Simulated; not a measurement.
An unnamed-code run. Input:

Unnamed-code input:
```yaml
crystal:
  lattice:
    - [4.263662145, 0.0, 0.0]
    - [-2.1318310725, 3.6924397308, 0.0]
    - [0.0, 0.0, 9.0220246133]
  atoms:
    - { symbol: Sr, position: [0.0, 0.0, 0.5] }
    - { symbol: Sr, position: [0.0, 0.0, 0.0] }
    - { symbol: As, position: [0.3333333333, 0.6666666667, 0.75] }
    - { symbol: As, position: [0.6666666667, 0.3333333333, 0.25] }
    - { symbol: Pt, position: [0.3333333333, 0.6666666667, 0.25] }
    - { symbol: Pt, position: [0.6666666667, 0.3333333333, 0.75] }
kpoints:
  mp_grid: { grid: [11, 11, 5] }
hamiltonian:
  xc: r2scan
  pseudopotentials: { kind: paw }
scf:
  occupations: { method: gaussian, width: 0.05 }
relax:
  f_tol: 0.01
  max_steps: 60
  cell: { stress_tol: 0.008 }
output: { eigenvalues: true }
```

Output (shortened):

```
Relaxation: its limit of steps is 60 (relax.max_steps)
Pseudopotentials: kind: paw
Pseudopotential: Sr, paw, valence charge 10
Pseudopotential: As, paw, valence charge 15
Pseudopotential: Pt, paw, valence charge 18
Functional definition: r2SCAN
Crystal: 6 atoms, lattice volume = 142.037 Å³
Basis set: ecut = 500 eV, 3663 PW (Γ), exchange–correlation on 128×128×288 points (64 copies of the dense FFT grid, shifted against one another)
Bands: 52, of which v1, the nominal top of the filled ones, is band 43 counted from 1 (42 counted from 0)
Symmetry: 24 space group operations
Space group: P63/mmc (ITA 194), of the structure as read, at distance tolerance 5.2e-5 Å
k-points: 48 of 605
PAW frozen core: Sr, regenerated for the run's functional
PAW frozen core: As, regenerated for the run's functional
PAW frozen core: Pt, regenerated for the run's functional
Initial wavefunctions: pseudopotential atomic-orbital guess
Eigensolver: davidson
Functional: x = r2scan, c = r2scan; τ floored in thin density (d = 2e-4 eV/Å³)
all-band conjugate gradients solve this SCF's bands
SCF 1 converged in 9 iterations: F = -41919.903195 eV  dr2 = 8.32e-8
relax step   1: F+E_penalty+E_count = -41919.90319452 eV  Δ(F+E_penalty+E_count) = +0.000e0 eV  max|allowed force component| = 5.397e-17 eV/Å  Δτ_max = 0.0000 Å  P = +0.007 GPa  Ω = 142.037 Å³  (9 SCF iters, dr2 threshold 1.00e-7 eV, accepted)
density extrapolation: transplant  |δρ|_rms = 3.667e-2 e/Å³  SAD shift = 1.536e-4 e/Å³
Crystal: 6 atoms, lattice volume = 142.046 Å³
Initial density: handed on by an earlier stage of this run
Initial wavefunctions: those handed on with the density
SCF 2 converged in 5 iterations: F = -41919.903193 eV  dr2 = 1.62e-10
relax step   2: F+E_penalty+E_count = -41919.90319305 eV  Δ(F+E_penalty+E_count) = +1.464e-6 eV  max|allowed force component| = 3.708e-16 eV/Å  Δτ_max = 0.0000 Å  P = -0.002 GPa  Ω = 142.046 Å³  energy of the carried Pulay correction = -2.118e-6 eV  (5 SCF …
Crystal: 6 atoms, lattice volume = 142.046 Å³
Initial wavefunctions: pseudopotential atomic-orbital guess (no wavefunctions were taken with the density)
SCF 3 converged in 10 iterations: F = -41919.903195 eV  dr2 = 2.47e-14
relax step   3: F+E_penalty+E_count = -41919.90319538 eV  Δ(F+E_penalty+E_count) = -2.331e-6 eV  max|allowed force component| = 3.701e-16 eV/Å  Δτ_max = 0.0000 Å  P = -0.002 GPa  Ω = 142.046 Å³  stress off target by 2.78e-3 GPa  SCF on the basis re-selected …
SCF converged after 10 iterations
Free energy (F): -41919.903195 eV
Harris-Foulkes:  -41919.903195 eV  (|F-HF|=7.28e-12)
Internal energy: -41919.900170 eV  (E = F + TS)
E sigma→0 (E₀):  -41919.901683 eV
Entropy (-TS):   -0.003025 eV (-0.504 meV/atom)
Fermi energy:    11.669405 eV
--- Per-component energies (eV) ---
  E_band       = -1250.348865
  E_kinetic    = 1980.024344
  E_local      = -10068.610795  (includes V_loc(G=0)·N_el)
  E_nonlocal   = -531.942976
  E_hartree    = 4374.454402
  E_xc         = -978.723359
  E_vxc        = -1205.048436  (∫ρ·V_xc dr)
  E_paw        = -28090.429428  (= ΣΔE_a)
  E_vpaw       = -245.949290  (= ΣTr[D̂ρ^β])
  E_aug_tail   = 0.000279  (compensation charges beyond the density's cutoff)
  E_vtau       = 72.269199  (kinetic-family band-sum trace: ∫τ·v_τ [+ j·A + Jᵃ·Aᵃ] dr)
  E_ewald      = -8601.002759
  E_core_change = -3.669877  (= ΣΔE_core)
  E_smearing   = -0.003025  (= −TS)
  E_closure    = 0.000000  (closes the sum)
  Σ components = -41919.903195   (vs F -41919.903195, Δ=0.00e0)
--- Forces (eV/Å), atoms counted from 1 ---
  atom   1  Sr     0.00000000     0.00000000     0.00000000
  atom   2  Sr     0.00000000     0.00000000     0.00000000
  atom   3  As     0.00000000     0.00000000     0.00000000
  atom   4  As     0.00000000     0.00000000     0.00000000
  atom   5  Pt     0.00000000     0.00000000     0.00000000
  atom   6  Pt     0.00000000     0.00000000     0.00000000
  max |Σ_I F_I| component: 6.94e-17 eV/Å
--- Stress (GPa, compression-positive) ---
       -0.002775       0.000000       0.000000
        0.000000      -0.002775       0.000000
        0.000000       0.000000      -0.000626
  P = ⅓ Tr σ = -0.0021 GPa (-0.021 kbar)
  The stress holds the Pulay correction. Without it, at fixed plane waves, as pw.x and ABINIT print it: P = -0.0325 GPa
  The stress includes an estimate of the error left by incomplete SCF convergence (largest component 0.0000 GPa).
--- Band table (eV; the first three rows and the last of 48) ---
  k-point 0: bands = ["-88.2905", "-88.2905", "-42.0316", "-42.0316", "-42.0316", "-42.0316", "-41.7687", "-41.7686", "-24.5032", "-24.4991", "-24.3407", "-24.3407", "-24.3406", "-24.3406", "-24.3072", "-24.3072", "-24.3071", "-24.3071", "-24.3045", …
  k-point 1: bands = ["-88.2905", "-88.2905", "-42.0316", "-42.0316", "-42.0316", "-42.0316", "-41.7687", "-41.7686", "-24.5028", "-24.4995", "-24.3407", "-24.3407", "-24.3406", "-24.3406", "-24.3072", "-24.3072", "-24.3071", "-24.3071", "-24.3044", …
  k-point 2: bands = ["-88.2905", "-88.2905", "-42.0316", "-42.0316", "-42.0316", "-42.0316", "-41.7686", "-41.7686", "-24.5018", "-24.5005", "-24.3407", "-24.3407", "-24.3406", "-24.3406", "-24.3072", "-24.3072", "-24.3071", "-24.3071", "-24.3044", …
  k-point 47: bands = ["-88.2905", "-88.2905", "-42.0335", "-42.0335", "-42.0325", "-42.0325", "-41.7685", "-41.7685", "-24.4925", "-24.4923", "-24.3443", "-24.3443", "-24.3432", "-24.3426", "-24.3069", "-24.3069", "-24.3056", "-24.3040", "-24.3024", …
  band table: 52 of 52 bands, residual norms ≤ 1.0e-3 eV
--- Relaxed structure (2 steps of the walk, 2 accepted, 1 SCFs on fresh bases) ---
  F+E_penalty+E_count = -41919.90319538 eV   max|allowed force component| = 3.701e-16 eV/Å   (the final SCF, on the basis selected at the relaxed cell)
to start a new deck from the relaxed geometry:
  cell:  # Å, volume = 142.0456 Å³
    - [4.263942645359442, 0.0, 0.0]
    - [-2.131971322679721, 3.692682651161098, 0.0]
    - [0.0, 0.0, 9.021407903513106]
  atoms:
    - { symbol: Sr, position: [0.0, 0.0, 0.49999999999999994] }
    - { symbol: Sr, position: [0.0, 0.0, -4.021529366771898e-87] }
    - { symbol: As, position: [0.3333333333333333, 0.6666666666666666, 0.7499999999999999] }
    - { symbol: As, position: [0.6666666666666666, 0.3333333333333333, 0.24999999999999997] }
    - { symbol: Pt, position: [0.3333333333333333, 0.6666666666666666, 0.24999999999999997] }
    - { symbol: Pt, position: [0.6666666666666666, 0.3333333333333333, 0.7499999999999999] }
```

Cost: very roughly 2.3 core-minutes on shared cores.

Space group P6_3/mmc. The workflow started from a Materials Project entry (that database holds measured and hypothetical structures alike); the Crystallography Open Database copy checked does not list it. With As and Pt taken as one species the cell has the higher symmetry P6/mmm, that of the AlB₂ type: SrPtAs is an ordered variant of it, with Pt and As alternating in the honeycomb layers. Whether it is the stable phase at ambient conditions was not checked. The r²SCAN relaxation kept the symmetry of its start; its stability against distortions is not shown here. No spin polarisation was allowed. Scalar-relativistic: spin–orbit coupling is off unless named, which matters more the heavier the elements.

Potentials: the later of the program's two PAW sets.

The unnamed code is a plane-wave DFT program.
